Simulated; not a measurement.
The relaxed structure here is a generated cell of Be: the first start was made by placing the elements on the sites of a structure type, and the end was not matched to a known phase here, so it may be hypothetical. Known forms of Be include space group No. 194.

One stationary structure of Be. Calculation: r2SCAN (plane waves to 500 eV, PAW, scalar-relativistic).

```
CELL_PARAMETERS angstrom
     -1.24981     1.24981     1.24981
      1.24981    -1.24981     1.24981
      1.24981     1.24981    -1.24981
ATOMIC_POSITIONS crystal
  Be 0.00000 0.00000 0.00000
```

Q: Determine the symmetry and give the standard cell with its independent sites.

A: Space group Im-3m (No. 229); a = b = c = 2.500 Å, α = β = γ = 90.00°

```tsv
atom	site	symmetry	x	y	z
Be	2a	m-3m	0.0000	0.0000	0.0000
```

This is the bcc (W type).

Q: Give the shortest distances between elements (the closest pairs, up to four, under 3.6 Å).

A: Be–Be 2.16 Å.

```yaml
volume_per_atom: 7.81 Å³
density: 1.92 g/cm³
band_gap: zero (metallic)
Density of states at the Fermi level: about 0.074 states/eV/atom (0.05 eV Fermi–Dirac broadening, 26×26×26 k-mesh)
```

No spin polarisation in the result.

The run could not lose the symmetry of its start, so the end can be a saddle point.

It was reached from a disturbed copy of a Fd-3m (No. 227) cell (diamond type), against which it lies -1.62 eV/atom.
